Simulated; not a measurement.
## Cs₃Sb and its competing phases

Level of theory: DFT PBE, scalar-relativistic, plane waves, PAW. Settings: cutoff 420 eV, Γ-centred meshes spaced at most about 0.3 Å⁻¹, and about 0.25 Å⁻¹ or finer for metals (2π included), Gaussian smearing. No spin polarisation.

Formation energies are uncorrected and refer to the elements' standard structures at the same level.

Temperature and zero-point effects are left out. Spin–orbit coupling, which can matter for Sb, is left out.

The competitors are the elements and 4 reference phases of this chemical system (from databases or known types: Cs2Sb, Cs3Sb, Cs5Sb8, CsSb), relaxed at the same level; other known phases may be missing.

The candidate was reached from: close-packed metal layers stacked ABC.

```cif
data_structure
_symmetry_space_group_name_H-M 'P 1'
_symmetry_Int_Tables_number 1
_cell_length_a 6.8008
_cell_length_b 6.8008
_cell_length_c 7.6288
_cell_angle_alpha 90.000
_cell_angle_beta 90.000
_cell_angle_gamma 120.000
_cell_volume 305.57
loop_
_atom_site_label
_atom_site_type_symbol
_atom_site_fract_x
_atom_site_fract_y
_atom_site_fract_z
_atom_site_occupancy
Cs1 Cs 0.66667 0.33333 0.58819 1
Cs2 Cs 0.00000 0.00000 0.00000 1
Cs3 Cs 0.33333 0.66667 0.41181 1
Sb1 Sb 0.00000 0.00000 0.50000 1
```

Question: Is it stable, and against what?

Answer: Not the lowest form: another structure of the same formula lies lower. Its formation energy is -0.311 eV/atom. The lowest competing phase at this composition is this:

```csv
phase,space group,source,share of atoms,ΔE_f (eV/atom)
Cs3Sb,Fm-3m (No. 225),Materials Project,1.0000,-0.343
```

The candidate lies 32 meV/atom above this phase. The candidate matches no cell in the subsets of the Crystallography Open Database and the Materials Project at hand. Such a margin is small enough for a metastable phase. Whether it is a true minimum wasn't tested by phonons.
